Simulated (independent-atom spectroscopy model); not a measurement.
Simulated ion backscattering from a thin film (Rutherford cross sections with L'Ecuyer screening, mean atomic weights, no energy loss or resonances); ideal resolution, and atoms about as light as the ion give no peak. Conditions: 2 MeV ⁴He ions, scattering angle 170°.

Question: Which composition gives this spectrum?

```
energy (keV)  relative intensity
        1726                54.1
        1808               100.0
```

In this model the signal per atom, relative to the largest, is 0.541 for the peak at 1726, 1.00 for the peak at 1808.

A. GdAg
B. Gd₂Ag
C. Gd₃Ag
D. GdAg₂

Answer: A. Assignments: 1726 Ag, 1808 Gd. Intensity over signal per atom gives Ag 54.1/0.541 ≈ 100, Gd 100.0/1.00 ≈ 100, in the ratio 1 : 1.
